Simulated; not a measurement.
CsBr (CsCl type, Pm-3m) at seven volumes, DFT-LDA with PAW potentials, scaled uniformly. One row is withheld.

```
V (Å³/atom)  P (GPa)  gap on the k-mesh (eV)
-----------  -------  ----------------------
32.277          2.54                    4.31
33.341          1.53                    4.40
34.405             ?                       ?
35.469          0.00                    4.53
36.534         -0.58                    4.43
37.598         -1.06                    4.31
38.662         -1.45                    4.20
```

**Question.** Fit the shown pressures and predict the withheld one.

**Answer.** P = (3/2)B₀(x^(7/2) − x^(5/2))[1 + (3/4)(B′ − 4)(x − 1)] with x = (V₀/V)^(2/3). Least squares on the six rows gives V₀ = 35.465 Å³/atom, B₀ = 21.1 GPa, B′ = 5.23. At V = 34.405, x = 1.0204 and P = 0.69 GPa. The run itself gave 0.70 GPa.

**Question.** Do the same for the gap.

**Answer.** A parabola in y = ln(V/V₀) gives E_g = 4.49 + (-0.9)y + (-31)y² eV; at y = -0.0303 that is 4.49 eV. The run gave 4.47 eV. The gap has a kink near V₀ rather than a smooth maximum: it grows with volume below V₀ and falls nearly linearly above it, as when another state takes over as a band edge. A parabola rounds this off, so it is only a rough guide here.

The cell was relaxed with LDA under the symmetry of its start. Scalar-relativistic: spin–orbit coupling is off unless named, which matters more the heavier the elements.

Potentials: the later of the program's two PAW sets.
